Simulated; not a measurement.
Input and command of a calculation (plane waves; scalar-relativistic PAW potentials unless the input names others):

```yaml
crystal:
  lattice:
    - [1.11672078, -1.11672078, 2.35243244]
    - [1.11672078, -1.11672078, -2.35243244]
    - [2.23546082, 2.23546082, 0.0]
  atoms:
    - { symbol: Zr, position: [1.0, 1.0, 0.0] }
    - { symbol: Zr, position: [0.5, 0.5, 0.5] }
    - { symbol: Mg, position: [0.0, 0.0, 0.5] }
    - { symbol: Al, position: [0.5, 0.5, 0.0] }
    - { symbol: Mg, position: [0.0, 0.5, 0.2462510897] }
    - { symbol: Mg, position: [0.5, 0.0, 0.7537489103] }
    - { symbol: Al, position: [0.5, 1.0, 0.2489110119] }
    - { symbol: Al, position: [0.0, 0.5, 0.7510889881] }
basis:
  ecutwfc: 420
kpoints:
  mp_grid: { grid: [8, 8, 6] }
hamiltonian:
  xc: pbe
scf:
  occupations: { method: gaussian, width: 0.1 }
  max_iter: 100
output:
  forces: true
  eigenvalues: true
  stress: true
```

```bash
dft run input.yaml --threads 1 --pin off --max-ram 2560MiB --backend cpu --events-out ev --progress --plain --runs-dir out
```

Abridged log:
```
Basis set: ecut = 420 eV, 461 PW (Γ), exchange–correlation on 40×40×48 points (8 copies of the dense FFT grid, shifted against one another)
Bands: 40, of which v1, the nominal top of the filled ones, is band 32 counted from 1 (31 counted from 0)
Symmetry: 4 space group operations
k-points: 84 of 384 (time reversal used)
SCF iter   1: F=—  HF=-15376.828898 eV  |F-HF|=—  |Δ(HF+E_count)|=         —  Δρ=4.18e-1  dr2=2.46e1  ethr=1.77e-3  ⟨swp⟩=22.4  Hψ=35788  notcnv=0  defer=80
SCF iter   2: F=—  HF=-15373.628480 eV  |F-HF|=—  |Δ(HF+E_count)|=    3.20e0  Δρ=1.09e-1  dr2=1.15e0  ethr=1.77e-3  ⟨swp⟩=12.3  Hψ=18350  notcnv=0  defer=294
SCF iter   3: F=—  HF=-15373.224687 eV  |F-HF|=—  |Δ(HF+E_count)|=   4.04e-1  Δρ=3.65e-2  dr2=1.17e-1  ethr=1.77e-3  ⟨swp⟩=6.4  Hψ=8814  notcnv=0  defer=280
SCF iter   4: F=—  HF=-15373.225497 eV  |F-HF|=—  |Δ(HF+E_count)|=   8.10e-4  Δρ=6.82e-3  dr2=6.59e-3  ethr=1.86e-4  ⟨swp⟩=4.3  Hψ=7853  notcnv=0  defer=278
SCF iter   5: F=—  HF=-15373.225809 eV  |F-HF|=—  |Δ(HF+E_count)|=   3.13e-4  Δρ=1.59e-3  dr2=3.59e-4  ethr=1.05e-5  ⟨swp⟩=7.0  Hψ=10397  notcnv=0  defer=277
SCF iter   6: F=—  HF=-15373.225847 eV  |F-HF|=—  |Δ(HF+E_count)|=   3.81e-5  Δρ=3.99e-4  dr2=2.87e-5  ethr=5.69e-7  ⟨swp⟩=6.3  Hψ=9348  notcnv=0  defer=277
SCF iter   7: F=—  HF=-15373.225675 eV  |F-HF|=—  |Δ(HF+E_count)|=   1.72e-4  Δρ=9.19e-5  dr2=1.14e-6  ethr=4.56e-8  ⟨swp⟩=7.8  Hψ=10288  notcnv=2  defer=277
SCF iter   8: F=-15373.225684 eV  HF=-15373.225684 eV  |F-HF|=9.69e-8  |Δ(HF+E_count)|=   8.80e-6  Δρ=2.18e-5  dr2=7.28e-8  ethr=1.59e-10  ⟨swp⟩=51.8  Hψ=63615  notcnv=0
Error: refused after 8 iterations: one_centre_occupation = 4.28e0 (threshold 2.00e0); read on the Mg atom at site 2 (counted from 0), in its partial waves of l = 2. The loop had accepted its state. The figure is how many electrons the atom's PAW partial-wave expansion lays in one spin orbital inside its sphere. Of a state that the partial waves describe, at an atom whose sphere does not reach far into another's, it is at most what a level can hold: about one, and more with the corrected tetrahedra; the threshold leaves room over one. Most likely the run has filled a ghost state, a level that t ...
```

Task: The run was meant for a cell not far from equilibrium. Find the fault.

Result: The fault is a lattice far too small (lattice vectors times 0.529). Setting it back cures it. The SCF loop closed, but the program refused the state that it reached. A reference run of the cell with lattice vectors 2.1103 -2.1103 4.4455; 2.1103 -2.1103 -4.4455; 4.2244 4.2244 0.0000 Å and the atoms in their places converged, and the end of its own relaxation has pressure 0.01 GPa, largest force 0.005 eV/Å, no gap on the mesh.

It took 11 s on 1 thread of AMD EPYC 9R14 (Zen 4), with other jobs on the host, peak memory 0.37 GiB.